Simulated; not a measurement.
Relaxed candidate structures of Sb:

A. Pm-3m (No. 221), cP1, simple cubic type; a = b = c = 3.083 Å, α = β = γ = 90.00°; Sb 1a (0.000, 0.000, 0.000)

B. R-3m, hexagonal axes (No. 166), hR2, AFLOW prototype A_hR2_166_c (A7, as in As); a = 4.3411 Å, b = 4.3411 Å, c = 11.6103 Å, α = 90.00°, β = 90.00°, γ = 120.00°; Sb 6c (0.000, 0.000, 0.231)

C. Fm-3m (No. 225), cF4, fcc (Cu type); a = b = c = 4.775 Å, α = β = γ = 90.00°; Sb 4a (0.000, 0.000, 0.000)

D. P6₃/mmc (No. 194), hP2; a = b = 4.1294 Å, c = 4.0252 Å, α = β = 90.00°, γ = 120.00°; Sb 2d (0.667, 0.333, 0.250)

E. Im-3m (No. 229), cI2, bcc (W type); a = 3.778 Å, b = 3.778 Å, c = 3.778 Å, α = 90.00°, β = 90.00°, γ = 90.00°; Sb 2a (0.000, 0.000, 0.000)

Question: Rank these by energy per atom (lowest first), as r2SCAN (plane waves to 500 eV, PAW, scalar-relativistic) gives it.

Answer: B (reference, the lowest of the structures calculated here), A (+0.06 eV/atom), D (+0.21 eV/atom), E (+0.36 eV/atom), C (+0.48 eV/atom)

Each run could gain symmetry but not lose that of its start, so entries can be saddle points. B is the structure of antimony at ambient conditions, and bcc (E) is known as a high-pressure phase; C and D are hypothetical cells made by substituting Sb into other elements' structures. Static energies at zero pressure. No spin polarisation in the result.
